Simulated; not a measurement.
Si in space group Fd-3m (No. 227; Si on 8a, Si on 32e, Si on 96g) at seven volumes, the unnamed program at the r²SCAN level (PAW), atoms relaxed at each in a fixed cubic cell. One row is withheld.

```tsv
V (Å³/atom)	P (GPa)	gap on the k-mesh (eV)
21.202	7.62	0.58
21.901	4.68	0.66
22.600	2.17	0.74
23.299	0.00	0.78
23.998	-1.85	0.80
24.697	?	?
25.396	-4.77	0.81
```

Problem. Fit the shown pressures and predict the withheld one.

Solution. P = (3/2)B₀(x^(7/2) − x^(5/2))[1 + (3/4)(B′ − 4)(x − 1)] with x = (V₀/V)^(2/3). Least squares on the six rows gives V₀ = 23.301 Å³/atom, B₀ = 66.3 GPa, B′ = 4.17. At V = 24.697, x = 0.9620 and P = -3.42 GPa. The run itself gave -3.43 GPa.

Problem. Do the same for the gap.

Solution. A parabola in y = ln(V/V₀) gives E_g = 0.78 + (1.2)y + (-10)y² eV; at y = 0.0582 that is 0.81 eV. The run gave 0.81 eV.

The first step of the workflow began from a Materials Project structure, measured or hypothetical. Its sites differ from those of the usual phase in this space group: another stacking or structure type. The r²SCAN relaxation kept the symmetry of its start; its stability against distortions is not shown here.

Potentials: the later of the program's two PAW sets.
